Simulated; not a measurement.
# Sn3Te and its competing phases

These are results of an electronic-structure code, DFT PBE, scalar-relativistic, plane waves, PAW, not measurements. All cells share a 420 eV cutoff and Γ-centred k meshes spaced at most about 0.3 Å⁻¹ (about 0.25 or finer for metals, 2π included). No spin polarisation.

Energies over the elements count from the elements' standard structures at the same level, with no fitted energy shifts. The references include grey tin.

Temperature and zero-point effects are left out. These runs have no spin–orbit coupling, which can matter for Te. The reference form of Te is held partly by dispersion forces, which this level lacks.

The competitors are the elements and 3 reference phases of this chemical system (from databases or known types: Sn3Te, SnTe, SnTe3), relaxed at the same level; other known phases may be missing.

The candidate was reached from: ScPt3 type (Pm-3m).

```cif
data_structure
_symmetry_space_group_name_H-M 'P 1'
_symmetry_Int_Tables_number 1
_cell_length_a 4.8780
_cell_length_b 4.8780
_cell_length_c 4.8780
_cell_angle_alpha 90.000
_cell_angle_beta 90.000
_cell_angle_gamma 90.000
_cell_volume 116.07
loop_
_atom_site_label
_atom_site_type_symbol
_atom_site_fract_x
_atom_site_fract_y
_atom_site_fract_z
_atom_site_occupancy
Sn1 Sn 0.00000 0.50000 0.50000 1
Sn2 Sn 0.50000 0.00000 0.50000 1
Sn3 Sn 0.50000 0.50000 0.00000 1
Te1 Te 0.00000 0.00000 0.00000 1
```

The lowest competing mixture at this composition:

```json
{"phase": "Sn", "space group": "-", "source": "element", "share of atoms": "0.5000", "ΔE_f (eV/atom)": "0.000"}
{"phase": "SnTe", "space group": "Fm-3m (No. 225)", "source": "Materials Project", "share of atoms": "0.5000", "ΔE_f (eV/atom)": "-0.288"}
```

Q: What are the hull's energy here, the candidate's formation energy and its margin?

A: The hull lies at -0.144 eV/atom, the weighted sum of the last column. The candidate has 0.085 eV/atom, which is 0.23 eV/atom above it. The same end was reached from a Materials Project cell. A listed cell this far over the hull points to a high-pressure or hypothetical entry, or to an error of the functional. It has the Cu3Au (L1_2) type.
